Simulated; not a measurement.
## Property card for ZrCl₄

ZrCl₄:
```
ZrCl4
1.0
    6.14400     0.00000     0.00000
    0.00000     7.14678     0.00000
   -1.99563     0.00000     5.73803
Zr Cl
2 8
Cartesian
 -1.49672   5.93930   4.30352
 -0.49891   1.20748   1.43451
  4.50982   2.66578   0.05463
 -0.36145   4.48100   5.68340
  0.63636   2.66578   2.81439
  3.51201   4.48100   2.92364
  0.45167   6.35630   2.84585
  3.69671   0.79047   2.89218
  4.69452   6.35630   0.02316
 -0.54615   0.79047   5.71486
```

Space group P2/c (No. 13); conventional cell a = 6.144 Å, b = 7.147 Å, c = 6.075 Å, α = γ = 90.00°, β = 109.18°.

Method: LDA (plane waves, PAW). The cell and atoms are relaxed at this level. Other levels are named where they apply.

### Cell and energy

```
Quantity                                                      Result
-----------------------------------------------------  -------------
Volume per atom                                             25.20 Å³
Density                                                   3.07 g/cm³
Formation energy from the elements (no fitted shifts)  -1.77 eV/atom
```

### Electronic structure

```
Item                                                                                                                            Value
----------------------------------------  -------------------------------------------------------------------------------------------
Band gap                                                                                                           3.34 eV (indirect)
Valence-band maximum                                                                                                             at Γ
Conduction-band minimum                   off the standard path, at k = (0.365, 0.000, -0.490) in fractions of the reciprocal vectors
Smallest direct gap on the standard path                                                                                      3.37 eV
Electron effective mass                                                                           1.4, 3.2, 5.1 mₑ (principal values)
Hole effective mass                                                                              0.93, 1.0, 7.7 mₑ (principal values)
```

### Mechanics

```
Item                                  Result
----------------------------------  --------
Bulk modulus (Birch–Murnaghan fit)  14.4 GPa
Pressure derivative B′                   9.7
```

The first step of the workflow began from a Materials Project structure, measured or hypothetical; the Crystallography Open Database files this formula in space group No. 13, but the cells were not matched. Whether it is the stable phase at ambient conditions was not checked. The cell was relaxed with LDA under the symmetry of its start; whether a distortion lowers the energy is not shown. The run is not spin-polarised. A crystal of weakly bound chains computed without a dispersion correction: the cell and the soft elastic constants depend strongly on that. The references are the lowest solids computed at this level, not always the standard phases (solids in place of the gases). Spin–orbit coupling is left out wherever it is not named.

Potentials: the earlier of the program's two PAW sets. The files were generated under PBE; for other functionals the program regenerates the frozen cores, and for LDA and PBEsol the local potential too.
